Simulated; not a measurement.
Total density of states per atom from DFT-r²SCAN+D4 with PAW potentials, in 0.25 eV bins, energy from the Fermi level:

(E (eV), states/eV/atom): (-6.95, 0.00); (-6.70, 0.14); (-6.45, 0.18); (-6.20, 0.45); (-5.95, 1.05); (-5.70, 1.13); (-5.45, 1.48); (-5.20, 1.28); (-4.95, 1.26); (-4.70, 0.61); (-4.45, 0.86); (-4.20, 1.18); (-3.95, 2.57); (-3.70, 1.24); (-3.45, 0.69); (-3.20, 0.73); (-2.95, 2.34); (-2.70, 2.26); (-2.45, 1.66); (-2.20, 1.56); (-1.95, 1.27); (-1.70, 1.75); (-1.45, 3.17); (-1.20, 2.36); (-0.95, 1.37); (-0.70, 2.01); (-0.45, 2.00); (-0.20, 1.84); (0.05, 0.80); (0.30, 0.92); (0.55, 2.18); (0.80, 0.41); (1.05, 0.37); (1.30, 0.35); (1.55, 0.37); (1.80, 0.29); (2.05, 0.30); (2.30, 0.32); (2.55, 0.34); (2.80, 0.36); (3.05, 0.41); (3.30, 0.42); (3.55, 0.43); (3.80, 0.40); (4.05, 0.36); (4.30, 0.38); (4.55, 0.41); (4.80, 0.38)

Problem. Which of these materials gives this?
A. AuRh2, P6/mmm layer
B. AgRh2, P6/mmm layer
C. Au2Pt, P6/mmm layer
D. Ag2Rh, P6/mmm layer

Solution. A, AuRh2, P6/mmm layer

The layer was typed in or built on a layer type; whether it exists free-standing was not checked. It is flat by the symmetry kept. Symmetry was held in the r²SCAN+D4 relaxation; whether a distortion lowers the energy is not shown. Magnetic state: ferromagnetic, not a proven ground state. A start with opposite moments on the two Rh atoms lost its moments and ended higher in energy. Other orbital occupations within this spin state were not tried. The pairwise dispersion correction was not fitted to metals. Spin–orbit coupling is left out wherever it is not named.

Potentials: the later of the program's two PAW sets.
